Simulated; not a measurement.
In plane-wave PAW PBE, LaAs in the rock salt structure (Fm-3m) relaxes to a = 6.195 Å. La has 6 nearest neighbours from 3.10 Å (octahedral); As has 6 nearest neighbours from 3.10 Å (octahedral). Against the elements it lies at -1.57 eV/atom, with no fitted shifts.

Electronic character: metallic (no gap).

The first step of the workflow began from a Materials Project structure, measured or hypothetical; the Crystallography Open Database files this formula in space group No. 225, but the cells were not matched. Whether it is the stable phase at ambient conditions was not checked. The PBE relaxation kept the symmetry of its start; whether a distortion lowers the energy is not shown. A small band overlap can be real or an error of a semilocal functional. The references are the lowest solids computed at this level, not always the standard phases. Scalar-relativistic: spin–orbit coupling is off unless named, which matters more the heavier the elements.

Potentials: the earlier of the program's two PAW sets.
